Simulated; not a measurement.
Relaxed BaTiO3 (cubic perovskite):

```yaml
crystal:
  lattice:
    - [8.03847, 0.00000, 0.00000]
    - [0.00000, 4.01924, 0.00000]
    - [0.00000, 0.00000, 4.01924]
  atoms:
    - { symbol: Ba, position: [0.00000, 0.00000, 0.00000] }
    - { symbol: Ba, position: [0.50000, 0.00000, 0.00000] }
    - { symbol: Ti, position: [0.25000, 0.50000, 0.50000] }
    - { symbol: Ti, position: [0.75000, 0.50000, 0.50000] }
    - { symbol: O, position: [0.00000, 0.50000, 0.50000] }
    - { symbol: O, position: [0.50000, 0.50000, 0.50000] }
    - { symbol: O, position: [0.25000, 0.50000, 0.00000] }
    - { symbol: O, position: [0.75000, 0.50000, 0.00000] }
    - { symbol: O, position: [0.25000, 0.00000, 0.50000] }
    - { symbol: O, position: [0.75000, 0.00000, 0.50000] }
```

The atoms are displaced by Q × the pattern below (from a DFPT mode at X = (0.5, 0.0, 0.0), largest move 1; Q in Å), at fixed cell. It is one choice among 2 degenerate patterns. (q is in reciprocal vectors of the primitive cell; the cell shown is doubled to hold the pattern.)

```json
[
 {"atom": "Ti3", "x": "0.000", "y": "0.000", "z": "0.835"},
 {"atom": "Ti4", "x": "0.000", "y": "0.000", "z": "-0.835"},
 {"atom": "O7", "x": "0.000", "y": "0.000", "z": "-1.000"},
 {"atom": "O8", "x": "0.000", "y": "0.000", "z": "1.000"},
 {"atom": "O9", "x": "0.000", "y": "0.000", "z": "-0.474"},
 {"atom": "O10", "x": "0.000", "y": "0.000", "z": "0.474"}
]
```

Atoms not listed stay in place.

All values below come from PBE (plane waves to 420 eV, PAW, scalar-relativistic). k mesh 4×8×8 (Γ-centred), Fermi-Dirac smearing 0.05 eV. Energies are smeared free energies. Left out: 2 of 13 points, with atoms too close for the PAW data. BaTiO3 is run without spin polarisation. BaTiO3 was relaxed with its symmetry unable to fall. This is a high-temperature form of BaTiO3. ΔE is measured from the undisplaced structure.

Task: Predict the ΔE (meV/cell) at Q (Å) = -0.147, -0.117, -0.059, 0.029, 0.059, 0.088, 0.117, 0.147.

Result: 
| Q (Å) | ΔE (meV/cell) |
|---|---|
| -0.147 | 108.3 |
| -0.117 | 3.2 |
| -0.059 | -22.7 |
| 0.029 | -7.2 |
| 0.059 | -22.7 |
| 0.088 | -28.4 |
| 0.117 | 3.2 |
| 0.147 | 108.3 |

(A displaced cell: forces are minus the slopes of the energy, force constants its curvatures, and phonons follow from these.)
